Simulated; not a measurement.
In PBE in a plane-wave PAW code, GaMo2N in the hexagonal phase (P6_3/mmc; Ga on 2d, Mo on 4f, N on 2a) relaxes to a = 2.873 Å, c = 14.425 Å. Ga has 12 nearest neighbours from 2.78 Å (anticuboctahedral); N has 6 nearest neighbours from 2.16 Å (octahedral). Against the elements it lies at -14 kJ/mol of atoms, with no fitted shifts.

Electronic character: metallic (no gap). The magnetic state found is non-magnetic (starting moments vanished).

The bulk modulus is 203 GPa.

The start of the workflow was typed in or built on a structure type; neither database checked (COD, Materials Project) lists it. Its standing as an ambient phase is unchecked. The PBE relaxation kept the symmetry of its start; its stability against distortions is not shown here. The workflow began spin-polarised and lost its moments. The references are the lowest solids computed at this level, not always the standard phases (solids in place of the gases). Spin–orbit coupling is left out wherever it is not named.

Potentials: the earlier of the program's two PAW sets.
